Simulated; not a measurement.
ZnS:
```
CELL_PARAMETERS angstrom
      3.80958     0.00000     0.00000
     -1.90479     3.29920     0.00000
      0.00000     0.00000    24.91235
ATOMIC_POSITIONS crystal
  Zn 0.33333 0.66667 0.75003
  Zn 0.66667 0.33333 0.25003
  Zn 0.33333 0.66667 0.12494
  Zn 0.66667 0.33333 0.62494
  Zn 0.00000 0.00000 0.00004
  Zn 0.00000 0.00000 0.50004
  Zn 0.66667 0.33333 0.87516
  Zn 0.33333 0.66667 0.37516
  S  0.00000 0.00000 0.59372
  S  0.00000 0.00000 0.09372
  S  0.66667 0.33333 0.96881
  S  0.33333 0.66667 0.46881
  S  0.33333 0.66667 0.21862
  S  0.66667 0.33333 0.71862
  S  0.66667 0.33333 0.34388
  S  0.33333 0.66667 0.84388
```

This is the r²SCAN-relaxed structure.

Problem. All from DFT-r²SCAN with PAW potentials, unless another level is named. Estimate the Bader charges.

Solution. Zn +0.96 to +0.97, S -0.97 to -0.96 e.

Space group P6_3mc. The workflow started from a Materials Project entry (that database holds measured and hypothetical structures alike). Its sites differ from those of the usual phase in this space group: another stacking or structure type. The cell was relaxed with r²SCAN under the symmetry of its start; whether a distortion lowers the energy is not shown.

Potentials: the later of the program's two PAW sets.
